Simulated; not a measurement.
Input:

SiSe₂ (SiS2 type, space group Ibam), cell relaxed with PBE

```xyz
6
Lattice="-3.3074 5.6346 2.9663 3.3074 -5.6346 2.9663 3.3074 5.6346 -2.9663" Properties=species:S:1:pos:R:3 pbc="T T T"
Se     2.0562     4.3967     0.0000
Se    -2.0562     4.3967     2.9663
Se     5.3636     1.2379     0.0000
Se     1.2513     1.2379     2.9663
Si     0.0000     0.0000     1.4831
Si     0.0000     0.0000     4.4494
```

In this cell atom 4 (Se, nearest neighbour Si at 2.302 Å; its periodic images, 5.9 Å or more away, move with it) is moved by s along Cartesian [111], unit vector (0.577, 0.577, 0.577); all other atoms and the cell stay fixed.

Level of theory: PBE (plane waves to 420 eV, PAW, scalar-relativistic). k mesh 6×6×6 (Γ-centred), Fermi-Dirac smearing 0.05 eV. The energy includes the smearing's −TS. SiSe2 was relaxed with its symmetry unable to fall. SiSe2 is known in this structure type, built of chains held together by dispersion forces; PBE without a dispersion correction leaves the chains too far apart, so the cell is larger than the measured one. The zero of ΔE is the undisplaced structure.

The scan covers s from -0.460 to 0.460 Å in 11 points.

Q: Is the energy the same for displacements of ±0.460 Å, and if not, which side lies higher?

A: Not even: the negative side lies higher at ±0.460 Å. With its periodic images moving along, the atom's site symmetry in this cell is m.

Q: What is the energy change at s = 0.460 Å?

A: 850 meV/cell.

Q: What force acts on the atom along the line at s = -0.460 Å?

A: 14.5 eV/Å.

Q: What is the force constant k = d²E/ds² of this move at s = 0?

A: 12.8 eV/Å².

(A displaced cell: forces are minus the slopes of the energy, force constants its curvatures, and phonons follow from these.)
